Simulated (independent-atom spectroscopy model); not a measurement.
X-ray reflectivity of V / MgO

Simulated: specular X-ray reflectivity by Parratt recursion with Névot-Croce roughness and Henke factors; no beam divergence or background; θ is the grazing angle of incidence, not 2θ. Photon energy 8047.8 eV; layers from the top.

```
layer  density (g/cm³)  thickness (nm)  roughness of its top (nm)
    V             5.87            3.36                       0.28
  MgO             3.58       substrate                       0.62
```

(θ (°), log₁₀ R): (0.100, -0.02), (0.150, -0.04), (0.200, -0.06), (0.250, -0.09), (0.300, -0.65), (0.350, -1.02), (0.400, -1.25), (0.450, -1.44), (0.500, -1.61), (0.550, -1.76), (0.600, -1.90), (0.650, -2.04), (0.700, -2.18), (0.750, -2.32), (0.800, -2.45), (0.850, -2.59), (0.900, -2.73), (0.950, -2.87), (1.000, -3.02), (1.050, -3.16), (1.100, -3.31), (1.150, -3.45), (1.200, -3.58), (1.250, -3.71), (1.300, -3.81), (1.350, -3.90), (1.400, -3.97), (1.450, -4.03), (1.500, -4.07), (1.550, -4.10), (1.600, -4.14), (1.650, -4.17), (1.700, -4.20), (1.750, -4.24), (1.800, -4.28), (1.850, -4.32), (1.900, -4.37), (1.950, -4.43), (2.000, -4.48), (2.050, -4.55), (2.100, -4.61), (2.150, -4.68), (2.200, -4.75), (2.250, -4.81), (2.300, -4.88), (2.350, -4.95), (2.400, -5.02), (2.450, -5.08), (2.500, -5.14), (2.550, -5.20)

The reflectivity stays below one half from 0.3° on. Away from its ends the grid shows no minima deeper than 0.02 in log₁₀ R, and log₁₀ R is -5.2 at 2.55°.
